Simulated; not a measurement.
input.yaml

```yaml
crystal:
  lattice:
    - [3.4522687683, 0.0, 0.0]
    - [-1.7261343842, 2.9897524541, 0.0]
    - [0.0, 0.0, 10.5854441726]
  atoms:
    - { symbol: Sr, position: [0.66666667, 0.33333333, 0.5] }
    - { symbol: Zn, position: [0.66666667, 0.33333333, 0.0] }
    - { symbol: Zn, position: [0.0, 0.0, 0.22818] }
    - { symbol: Zn, position: [0.0, 0.0, 0.77182] }
basis:
  ecutwfc: 420
kpoints:
  mp_grid: { grid: [15, 15, 4] }
hamiltonian:
  xc: pbe
scf:
  occupations: { method: gaussian, width: 0.1 }
output:
  forces: true
  stress: true
  eigenvalues: true
  populations: true
```

It can be run as
```bash
dft run input.yaml --threads 1 --pin off --backend cpu --events-out ev --progress --plain --runs-dir out  # memory cap (--max-ram) not shown
```

The calculation used an electronic-structure code, DFT PBE, scalar-relativistic, plane waves, PAW.

From the run's log, abridged:

```
Pseudopotentials: kind: paw
Pseudopotential: Sr, paw, valence charge 10, recommended cutoff 420 eV (normal)
Pseudopotential: Zn, paw, valence charge 12, recommended cutoff 420 eV (normal)
Functional definition: PBE
Crystal: 4 atoms, lattice volume = 109.257 Å³
Basis set: ecut = 420 eV, 2147 PW (Γ), exchange–correlation on 48×48×144 points (8 copies of the dense FFT grid, shifted against one another)
Bands: 28, of which v1, the nominal top of the filled ones, is band 23 counted from 1 (22 counted from 0)
Symmetry: 12 space group operations
Space group: P-6m2 (ITA 187), of the structure as read, at distance tolerance 4.8e-5 Å
k-points: 81 of 900 (time reversal used)
Initial density: superposition of atomic densities (neutral atoms: chi_scale 0, normalization atom), corrected by the library's trained network
Initial wavefunctions: pseudopotential atomic-orbital guess
Functional: x = pbe(κ = 0.804, μ = 0.21951497), c = pbe(β = 0.06672455)
SCF iter   1: F=—  HF=-13499.903505 eV  |F-HF|=—  |Δ(HF+E_count)|=         —  Δρ=3.50e-3  dr2=1.34e-1  ethr=1.77e-3  ⟨swp⟩=7.1  Hψ=10802  notcnv=0
SCF iter   2: F=—  HF=-13499.898873 eV  |F-HF|=—  |Δ(HF+E_count)|=   4.63e-3  Δρ=1.69e-3  dr2=2.03e-2  ethr=2.92e-4  ⟨swp⟩=1.1  Hψ=2927  notcnv=0  defer=1
SCF iter   3: F=—  HF=-13499.897982 eV  |F-HF|=—  |Δ(HF+E_count)|=   8.91e-4  Δρ=1.41e-3  dr2=6.55e-3  ethr=4.42e-5  ⟨swp⟩=2.0  Hψ=3460  notcnv=0  defer=1
SCF iter   4: F=—  HF=-13499.897206 eV  |F-HF|=—  |Δ(HF+E_count)|=   7.76e-4  Δρ=4.55e-4  dr2=6.76e-4  ethr=1.42e-5  ⟨swp⟩=2.1  Hψ=3685  notcnv=0  defer=1
SCF iter   5: F=—  HF=-13499.897238 eV  |F-HF|=—  |Δ(HF+E_count)|=   3.13e-5  Δρ=4.10e-4  dr2=4.90e-4  ethr=1.47e-6  ⟨swp⟩=2.0  Hψ=3795  notcnv=0  defer=1
SCF iter   6: F=—  HF=-13499.897187 eV  |F-HF|=—  |Δ(HF+E_count)|=   5.05e-5  Δρ=1.92e-4  dr2=1.05e-4  ethr=1.06e-6  ⟨swp⟩=1.0  Hψ=2239  notcnv=0  defer=1
SCF iter   7: F=—  HF=-13499.897176 eV  |F-HF|=—  |Δ(HF+E_count)|=   1.17e-5  Δρ=8.27e-5  dr2=7.74e-6  ethr=2.29e-7  ⟨swp⟩=2.2  Hψ=3419  notcnv=0  defer=1
SCF iter   8: F=—  HF=-13499.897158 eV  |F-HF|=—  |Δ(HF+E_count)|=   1.77e-5  Δρ=1.39e-5  dr2=5.55e-7  ethr=1.68e-8  ⟨swp⟩=2.0  Hψ=3492  notcnv=0  defer=1
SCF iter   9: F=-13499.897158 eV  HF=-13499.897158 eV  |F-HF|=1.52e-8  |Δ(HF+E_count)|=   2.29e-8  Δρ=4.66e-6  dr2=2.45e-8  ethr=2.17e-10  ⟨swp⟩=7.7  Hψ=11436  notcnv=0
SCF 1 converged in 9 iterations: F = -13499.897158 eV  dr2 = 2.45e-8
SCF converged after 9 iterations
Free energy (F): -13499.897158 eV
Harris-Foulkes:  -13499.897158 eV  (|F-HF|=1.52e-8)
Internal energy: -13499.883006 eV  (E = F + TS)
E sigma→0 (E₀):  -13499.890082 eV
Entropy (-TS):   -0.014151 eV (-3.538 meV/atom)
Fermi energy:    6.480143 eV
--- Per-component energies (eV) ---
  E_band       = -107.966719
  E_kinetic    = 631.609464
  E_local      = -6481.980310  (includes V_loc(G=0)·N_el)
  E_nonlocal   = 2040.264260
  E_hartree    = 2619.352338
  E_xc         = -579.696439
  E_vxc        = -310.444768  (∫ρ·V_xc dr)
  E_paw        = -8174.898572  (= ΣΔE_a)
  E_vpaw       = -1226.108761  (= ΣTr[D̂ρ^β])
  E_aug_tail   = -0.001101  (compensation charges beyond the density's cutoff)
  E_ewald      = -3554.532646
  E_smearing   = -0.014151  (= −TS)
--- Forces (eV/Å), atoms counted from 1 ---
  atom   1  Sr     0.00000000     0.00000000     0.00000000
  atom   2  Zn     0.00000000     0.00000000     0.00000000
  atom   3  Zn     0.00000000     0.00000000    -0.14517189
  atom   4  Zn     0.00000000     0.00000000     0.14517189
--- Stress (GPa, compression-positive) ---
       -0.073254       0.000000       0.000000
        0.000000      -0.073254       0.000000
        0.000000       0.000000      -7.224784
  P = ⅓ Tr σ = -2.4571 GPa (-24.571 kbar)
--- Band table (eV; the first three rows and the last of 81) ---
  k-point 0: bands = ["-29.5473", "-11.5625", "-11.0986", "-11.0986", "-0.5546", "-0.4644", "-0.4379", "-0.4379", "-0.4149", "-0.4149", "-0.4036", "-0.3828", "-0.3828", "-0.3365", "-0.3365", "-0.3360", "-0.2400", "-0.2400", "-0.1712", "-0.1712", "1.0577", "2.2807", "5.3481", "6.1141", "9.5720", "9.6196", "9.6196", "12.3600"]
  k-point 1: bands = ["-29.5473", "-11.5625", "-11.0986", "-11.0986", "-0.5537", "-0.4654", "-0.4379", "-0.4379", "-0.4152", "-0.4152", "-0.3828", "-0.3828", "-0.3581", "-0.3359", "-0.3359", "-0.3352", "-0.2401", "-0.2401", "-0.1713", "-0.1713", "0.8353", "2.6920", "4.6611", "6.6269", "9.5920", "9.6197", "9.6197", "12.3577"]
  k-point 2: bands = ["-29.5473", "-11.5625", "-11.0986", "-11.0986", "-0.5528", "-0.4665", "-0.4379", "-0.4379", "-0.4155", "-0.4155", "-0.3828", "-0.3828", "-0.3356", "-0.3355", "-0.3355", "-0.3020", "-0.2403", "-0.2403", "-0.1714", "-0.1714", "0.6537", "3.2790", "3.9546", "6.9353", "9.6160", "9.6199", "9.6199", "12.3555"]
  k-point 80: bands = ["-29.3914", "-11.8576", "-11.8549", "-11.3400", "-0.5492", "-0.5147", "-0.4683", "-0.4476", "-0.4158", "-0.4028", "-0.3706", "-0.3635", "-0.3554", "-0.3422", "-0.2617", "-0.2306", "-0.2173", "-0.1860", "-0.1670", "4.6173", "5.0546", "5.2902", "6.2939", "6.7514", "6.9432", "7.0937", "8.1388", "8.1856"]
--- Löwdin populations: 4 sites ---
  site symbol q [e]
     0     Sr      9.2023
     1     Zn     11.7066
     2     Zn     11.6980
     3     Zn     11.6980
  spilling = 0.036849 (of n_electrons = 46.000000)
```

The calculation finished and met its thresholds.

Cost: the PBE single point behind this (4 atoms in its input) took 25 s (wall time) on one thread (processor not recorded). The program was a development build.
